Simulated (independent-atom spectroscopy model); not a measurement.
# Microprobe k-ratios of CaPb₃

Material: CaPb₃, density 9.391 g/cm³ (from a cell in the Crystallography Open Database). k-ratios are calculated against notional pure-element standards by Monte Carlo with 8000 tracks; absorption is included, secondary fluorescence is not, and H to Be give no line.

Beam 25 keV at normal incidence, take-off angle 52.5°.

```
 line  mass share (%)  k-ratio  k / mass fraction  escaping fraction  mean depth (nm)
Ca Kα             6.1   0.0471               0.78               0.56              420
Pb Mα            93.9    0.932               0.99               0.66              440
```

Run: 0.83 s of CPU time on 1 thread of Intel(R) Xeon(R) Processor @ 2.60GHz (shared host), peak memory 0.87 GiB. The time includes the standards where they had not yet been cached.
